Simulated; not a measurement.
SnC (wurtzite), relaxed with PBE (plane waves, PAW): a = b = 3.592 Å, c = 5.880 Å, α = β = 90.00°, γ = 120.00°.

| Item | Value |
|---|---|
| gap (eV) | 0.80 |
| ΔH_f (eV/atom) | 0.82 |
| B₀ by P(V) fit (GPa) | 123 |
| electron conductivity mass (mₑ) | 0.080 |

Q: The same phase is relaxed and computed with PBEsol in the same code. What are the cell and these values now?

A: a = 3.5533 Å, b = 3.5533 Å, c = 5.8179 Å, α = 90.00°, β = 90.00°, γ = 120.00°.

- gap (eV): 0.96
- ΔH_f (eV/atom): 0.78
- B₀ by P(V) fit (GPa): 135
- electron conductivity mass (mₑ): 0.097

Typed or built starts, not in the databases checked: SnC, wurtzite. All cells were relaxed under the symmetry of their starts (and spin orders); stability against distortions was not tested throughout. Spin–orbit coupling is left out wherever it is not named.

Potentials: the earlier of the program's two PAW sets. The files were generated under PBE; for other functionals the program regenerates the frozen cores, and for LDA and PBEsol the local potential too.

The program is a plane-wave DFT code.

Formation energies count from the lowest solids of the elements computed at the same level, not from gases.
